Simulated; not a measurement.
A run. Input:

Input:
```yaml
crystal:
  lattice:
    - [0.0, 2.021452982, 2.021452982]
    - [2.021452982, 0.0, 2.021452982]
    - [2.021452982, 2.021452982, 0.0]
  atoms:
    - { symbol: V, position: [0.0, 0.0, 0.0] }
    - { symbol: N, position: [0.5, 0.5, 0.5] }
kpoints:
  mp_grid: { grid: [17, 17, 17] }
basis: { xc_grid: 2 }
hamiltonian:
  xc: lda
  pseudopotentials: { paw: { folder: ./paw }, kind: paw }
scf:
  occupations: { method: gaussian, width: 0.05 }
relax:
  f_tol: 0.002
  max_steps: 60
  cell: { stress_tol: 0.03 }
output: { eigenvalues: true }
```

Output (shortened):

```
Pseudopotential: V, paw, valence charge 13
Pseudopotential: N, paw, valence charge 5
Functional definition: SPW92
Crystal: 2 atoms, lattice volume = 16.520 Å³
Basis set: ecut = 420 eV, 331 PW (Γ), exchange–correlation on 40×40×40 points (8 copies of the dense FFT grid, shifted against one another)
Bands: 13, of which v1, the nominal top of the filled ones, is band 9 counted from 1 (8 counted from 0)
Symmetry: 48 space group operations
Space group: Fm-3m (ITA 225), of the structure as read, at distance tolerance 2.5e-5 Å
k-points: 165 of 4913
SCF iter   1: F=—  HF=-3236.971425 eV  |F-HF|=—  |Δ(HF+E_count)|=         —  Δρ=7.45e-2  dr2=1.00e0  ethr=3.10e-3  ⟨swp⟩=4.6  Hψ=21502  notcnv=0
automatic band count: the SCF goes on with 17 bands, as 13 were too few: the levels above may hold too much charge
preconditioner: auto → none
SCF iter   2: F=—  HF=-3236.883555 eV  |F-HF|=—  |Δ(HF+E_count)|=   8.79e-2  Δρ=5.08e-2  dr2=4.88e-1  ethr=3.10e-3  ⟨swp⟩=1.7  Hψ=4265  notcnv=0  defer=69
SCF iter   3: F=—  HF=-3236.792014 eV  |F-HF|=—  |Δ(HF+E_count)|=   9.15e-2  Δρ=3.54e-3  dr2=5.12e-4  ethr=2.71e-3  ⟨swp⟩=2.4  Hψ=3423  notcnv=0  defer=111
SCF iter   4: F=—  HF=-3236.792031 eV  |F-HF|=—  |Δ(HF+E_count)|=   1.64e-5  Δρ=1.21e-3  dr2=2.71e-4  ethr=2.84e-6  ⟨swp⟩=2.1  Hψ=4647  notcnv=0  defer=560
SCF iter   5: F=—  HF=-3236.791983 eV  |F-HF|=—  |Δ(HF+E_count)|=   4.80e-5  Δρ=1.92e-4  dr2=6.12e-6  ethr=1.51e-6  ⟨swp⟩=1.7  Hψ=2581  notcnv=0  defer=560
SCF iter   6: F=—  HF=-3236.791980 eV  |F-HF|=—  |Δ(HF+E_count)|=   3.33e-6  Δρ=3.18e-5  dr2=1.17e-7  ethr=3.40e-8  ⟨swp⟩=2.3  Hψ=2868  notcnv=0  defer=560
SCF iter   7: F=-3236.791979 eV  HF=-3236.791979 eV  |F-HF|=3.96e-11  |Δ(HF+E_count)|=   4.85e-8  Δρ=1.86e-6  dr2=2.66e-10  ethr=5.56e-10  ⟨swp⟩=8.0  Hψ=12725  notcnv=0
SCF 1 converged in 7 iterations: F = -3236.791979 eV  dr2 = 2.66e-10
relax step   1: F+E_penalty+E_count = -3236.79197946 eV  Δ(F+E_penalty+E_count) = +0.000e0 eV  max|allowed force component| = 0.0 eV/Å  Δτ_max = 0.0000 Å  P = -0.076 GPa  Ω = 16.520 Å³  (7 SCF iters, dr2 threshold 1.00e-7 eV, accepted)
Crystal: 2 atoms, lattice volume = 16.518 Å³
Bands: 17, of which v1, the nominal top of the filled ones, is band 9 counted from 1 (8 counted from 0)
iter 1 solved again at ethr=1.24e-9 eV; its pass at ethr=3.10e-3 eV (dr2=2.23e-7 eV) is discarded
SCF iter   1: F=—  HF=-3236.791990 eV  |F-HF|=—  |Δ(HF+E_count)|=         —  Δρ=3.55e-5  dr2=2.22e-7  ethr=1.24e-9  ⟨swp⟩=1.0  Hψ=12609  notcnv=0
preconditioner: auto → none
SCF iter   2: F=—  HF=-3236.791990 eV  |F-HF|=—  |Δ(HF+E_count)|=   3.18e-8  Δρ=1.65e-5  dr2=5.14e-8  ethr=1.23e-9  ⟨swp⟩=1.0  Hψ=2805  notcnv=0
iter 3 did not close the SCF: its close was put off for the readings that it lacked (scf_convergence_deferred on its scf_iter line)
SCF iter   3: F=-3236.791990 eV  HF=-3236.791990 eV  |F-HF|=3.39e-10  |Δ(HF+E_count)|=   8.53e-9  Δρ=1.71e-6  dr2=4.35e-10  ethr=2.85e-10  ⟨swp⟩=1.0  Hψ=2805  notcnv=0
iter 4 did not close the SCF: its close was put off for the readings that it lacked (scf_convergence_deferred on its scf_iter line)
SCF iter   4: F=-3236.791990 eV  HF=-3236.791990 eV  |F-HF|=4.09e-12  |Δ(HF+E_count)|=  1.19e-10  Δρ=3.55e-7  dr2=1.01e-11  ethr=2.42e-12  ⟨swp⟩=1.8  Hψ=3135  notcnv=0
iter 5 did not close the SCF: its close was put off for the readings that it lacked (scf_convergence_deferred on its scf_iter line)
SCF iter   5: F=-3236.791990 eV  HF=-3236.791990 eV  |F-HF|=0.00e0  |Δ(HF+E_count)|=  9.09e-13  Δρ=2.50e-8  dr2=6.73e-14  ethr=1.00e-12  ⟨swp⟩=1.0  Hψ=2805  notcnv=0
iter 6 did not close the SCF: its close was put off for the readings that it lacked (scf_convergence_deferred on its scf_iter line)
SCF iter   6: F=-3236.791990 eV  HF=-3236.791990 eV  |F-HF|=4.55e-13  |Δ(HF+E_count)|=  4.55e-13  Δρ=4.59e-9  dr2=2.39e-15  ethr=1.00e-12  ⟨swp⟩=1.0  Hψ=2805  notcnv=0
SCF iter   7: F=-3236.791990 eV  HF=-3236.791990 eV  |F-HF|=0.00e0  |Δ(HF+E_count)|=    0.00e0  Δρ=5.24e-10  dr2=3.93e-17  ethr=1.00e-12  ⟨swp⟩=1.0  Hψ=6270  notcnv=0
SCF 2 converged in 7 iterations: F = -3236.791990 eV  dr2 = 3.93e-17
relax step   2: F+E_penalty+E_count = -3236.79198995 eV  Δ(F+E_penalty+E_count) = -1.048e-5 eV  max|allowed force component| = 0.0 eV/Å  Δτ_max = 0.0000 Å  P = -0.026 GPa  Ω = 16.518 Å³  energy of the carried Pulay correction = +9.788e-6 eV  (7 SCF iters, dr2 …
Crystal: 2 atoms, lattice volume = 16.518 Å³
iter 1 solved again at ethr=1.67e-9 eV; its pass at ethr=3.10e-3 eV (dr2=3.01e-7 eV) is discarded
SCF iter   1: F=—  HF=-3236.791990 eV  |F-HF|=—  |Δ(HF+E_count)|=         —  Δρ=4.60e-8  dr2=2.16e-13  ethr=1.67e-9  ⟨swp⟩=3.0  Hψ=19517  notcnv=0
preconditioner: auto → none
iter 2 did not close the SCF: its close was put off for the readings that it lacked (scf_convergence_deferred on its scf_iter line)
SCF iter   2: F=-3236.791990 eV  HF=-3236.791990 eV  |F-HF|=4.55e-13  |Δ(HF+E_count)|=  1.77e-10  Δρ=2.49e-8  dr2=6.02e-14  ethr=1.00e-12  ⟨swp⟩=2.1  Hψ=3865  notcnv=0
iter 3 did not close the SCF: its close was put off for the readings that it lacked (scf_convergence_deferred on its scf_iter line)
SCF iter   3: F=-3236.791990 eV  HF=-3236.791990 eV  |F-HF|=9.09e-13  |Δ(HF+E_count)|=  4.55e-13  Δρ=1.57e-8  dr2=2.40e-14  ethr=1.00e-12  ⟨swp⟩=1.0  Hψ=2805  notcnv=0
iter 4 did not close the SCF: its close was put off for the readings that it lacked (scf_convergence_deferred on its scf_iter line)
SCF iter   4: F=-3236.791990 eV  HF=-3236.791990 eV  |F-HF|=4.55e-13  |Δ(HF+E_count)|=    0.00e0  Δρ=9.72e-9  dr2=9.55e-15  ethr=1.00e-12  ⟨swp⟩=1.0  Hψ=2805  notcnv=0
iter 5 did not close the SCF: its close was put off for the readings that it lacked (scf_convergence_deferred on its scf_iter line)
SCF iter   5: F=-3236.791990 eV  HF=-3236.791990 eV  |F-HF|=9.09e-13  |Δ(HF+E_count)|=    0.00e0  Δρ=7.80e-9  dr2=6.18e-15  ethr=1.00e-12  ⟨swp⟩=1.0  Hψ=2805  notcnv=0
SCF iter   6: F=-3236.791990 eV  HF=-3236.791990 eV  |F-HF|=4.55e-13  |Δ(HF+E_count)|=  4.55e-13  Δρ=4.94e-9  dr2=2.47e-15  ethr=1.00e-12  ⟨swp⟩=1.2  Hψ=6375  notcnv=0
SCF 3 converged in 6 iterations: F = -3236.791990 eV  dr2 = 2.47e-15
relax step   3: F+E_penalty+E_count = -3236.79198995 eV  Δ(F+E_penalty+E_count) = +4.547e-13 eV  max|allowed force component| = 0.0 eV/Å  Δτ_max = 0.0000 Å  P = -0.027 GPa  Ω = 16.518 Å³  stress off target by 2.68e-2 GPa  SCF on the basis re-selected at this …
basis re-selected at this cell: Δ(F+E_penalty+E_count) = +4.547e-13 eV, ΔP = -0.001 GPa vs the last step
the relaxation is at rest under the 48 symmetry operations that the run kept from its start: a minimum is not shown …
SCF converged after 6 iterations
Stability not checked: this state was not tested for a lower state beside it, because too few of the mixer's solves of this state at the end of the SCF gave a …
Free energy (F): -3236.791990 eV
Harris-Foulkes:  -3236.791990 eV  (|F-HF|=4.55e-13)
Internal energy: -3236.789454 eV  (E = F + TS)
E sigma→0 (E₀):  -3236.790722 eV
Entropy (-TS):   -0.002536 eV (-1.268 meV/atom)
Fermi energy:    19.391018 eV
--- Per-component energies (eV) ---
  E_band       = -85.394203
  E_kinetic    = 428.942859
  E_local      = -988.437708  (includes V_loc(G=0)·N_el)
  E_nonlocal   = 122.226600
  E_hartree    = 404.906653
  E_xc         = -175.016453
  E_vxc        = -222.765974  (∫ρ·V_xc dr)
  E_paw        = -1193.469168  (= ΣΔE_a)
  E_vpaw       = -235.174906  (= ΣTr[D̂ρ^β])
  E_aug_tail   = 0.001617  (compensation charges beyond the density's cutoff)
  E_ewald      = -1836.370050
  E_core_change = 0.426194  (= ΣΔE_core)
  E_smearing   = -0.002536  (= −TS)
  E_closure    = 0.000000  (closes the sum)
  Σ components = -3236.791990   (vs F -3236.791990, Δ=0.00e0)
  [band-id]    e_kinetic+e_local+e_nonlocal+2·e_hartree+e_vxc+e_vpaw+e_augmentation_tail = -85.394204   (vs E_band -85.394203, Δ=-1.46e-6)
--- Forces (eV/Å), atoms counted from 1 ---
  atom   1  V      0.00000000     0.00000000     0.00000000
  atom   2  N      0.00000000     0.00000000     0.00000000
  max |Σ_I F_I| component: 0.0 eV/Å
--- Stress (GPa, compression-positive) ---
       -0.026827       0.000000       0.000000
        0.000000      -0.026827       0.000000
        0.000000       0.000000      -0.026827
  P = ⅓ Tr σ = -0.0268 GPa (-0.268 kbar)
--- Band table (eV; the first three rows and the last of 165) ---
  k-point 0: bands = ["-45.3792", "-19.2963", "-19.2963", "-19.2963", "1.2082", "17.0887", "17.0887", "17.0887", "17.7121", "17.7121", "17.7121", "18.8510", "18.8510", "26.1584", "33.5821", "39.8713", "39.8713"]
  k-point 1: bands = ["-45.3758", "-19.3186", "-19.2983", "-19.2983", "1.2870", "16.4915", "16.6016", "16.6016", "17.8519", "17.8519", "18.1134", "19.3160", "19.3160", "26.3354", "33.5916", "39.7909", "39.7909"]
  k-point 2: bands = ["-45.3662", "-19.3821", "-19.3038", "-19.3038", "1.5177", "15.5111", "15.8112", "15.8112", "18.0703", "18.0703", "18.5692", "20.2308", "20.2308", "26.7983", "33.5338", "39.4993", "39.4993"]
  k-point 164: bands = ["-45.2462", "-19.6899", "-19.6520", "-19.5116", "3.6218", "12.6909", "12.9872", "13.2210", "19.3568", "19.7314", "20.7767", "21.8918", "22.5726", "31.9321", "32.1498", "33.2376", "37.2242"]
--- Relaxed structure (2 steps of the walk, 2 accepted, 1 SCFs on fresh bases) ---
  F+E_penalty+E_count = -3236.79198995 eV   max|allowed force component| = 0.0 eV/Å   (the final SCF, on the basis selected at the relaxed cell)
  cell:  # Å, volume = 16.5182 Å³
    - [0.0, 2.0213634352941168, 2.0213634352941168]
    - [2.0213634352941168, 0.0, 2.0213634352941168]
    - [2.0213634352941168, 2.0213634352941168, 0.0]
  atoms:
    - { symbol: V, position: [0.0, 0.0, 0.0] }
    - { symbol: N, position: [0.5, 0.5, 0.5] }
```

Cost: very roughly 8 core-seconds on shared cores.

The LDA relaxation kept the symmetry of its start. The run is not spin-polarised.

Potentials: the earlier of the program's two PAW sets. The files were generated under PBE; for other functionals the program regenerates the frozen cores, and for LDA and PBEsol the local potential too.

The program is a plane-wave DFT code.
